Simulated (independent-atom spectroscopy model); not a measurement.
Calculated thin-foil intensities (RBEB ionisation, xraylib yields and rates) for an ideal detector. Only a fixed set of main lines is modelled (Kα, Kβ; from Sc Lℓ, Lη, Lα, Lβ1-4,6,15, Lγ1-3; from Gd Mα and Mβ, which are rough), and Siegbahn partners within 80 eV are merged at their weighted mean. Lines under 0.5 % are left out. Conditions: 200 keV beam, spectrum up to 40 keV.

**Question.** Which composition gives this spectrum?

```csv
energy (keV),relative intensity
1.293,4.3
1.339,1.6
1.481,100.0
1.523,0.50
1.526,43.0
1.598,5.8
1.773,17.9
1.834,5.6
3.768,9.9
4.029,4.5
4.101,1.8
4.302,1.3
4.572,0.61
8.391,10.5
9.525,0.71
9.672,4.7
9.819,0.88
9.960,1.9
11.285,0.87
11.908,70.2
13.290,10.7
13.469,0.81
27.202,0.94
27.472,1.7
```

In this model the signal per atom, relative to the largest, is 0.622 for the peak at 1.481, 1.00 for the peak at 1.773, 0.553 for the peak at 3.768.

A. Te₂W₂Br₉
B. TeWBr₉
C. Te₂W₂Br₇
D. Te₂WBr₁₀

**Answer.** B. Assignments: 1.293 Br Lℓ, 1.339 Br Lη, 1.481 Br Lα1,2, 1.523 Br Lβ6, 1.526 Br Lβ1, 1.598 Br Lβ3,4, 1.773 W Mα1,2, 1.834 W Mβ, 3.768 Te Lα1,2, 4.029 Te Lβ1, 4.101 Te Lβ3,4, 4.302 Te Lβ2,15, 4.572 Te Lγ1, 8.391 W Lα1,2, 9.525 W Lβ4, 9.672 W Lβ1, 9.819 W Lβ3, 9.960 W Lβ2,15, 11.285 W Lγ1, 11.908 Br Kα1,2, 13.290 Br Kβ1,3, 13.469 Br Kβ2, 27.202 Te Kα2, 27.472 Te Kα1. Intensity over signal per atom gives Br 100.0/0.622 ≈ 160, W 17.9/1.00 ≈ 18, Te 9.9/0.553 ≈ 18, in the ratio 9 : 1 : 1.
